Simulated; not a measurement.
Crystals of one structure type (diamond), relaxed and computed with plane-wave PAW r²SCAN.

| crystal | a (Å) | gap (eV) |
|---|---|---|
| C | 3.560 | 4.36 |
| Si | 5.444 | 0.77 |
| Ge | [?] | [?] |
| Sn | 6.566 | none |

Some entries are withheld; supply them.


- Ge, a (Å): 5.673
- Ge, gap (eV): 0.36

Not the usual ambient phase: Sn, diamond. All cells were relaxed under the symmetry of their starts (and spin orders); stability against distortions was not tested throughout. Scalar-relativistic: spin–orbit coupling is off unless named, which matters more the heavier the elements.

Potentials: the later of the program's two PAW sets.
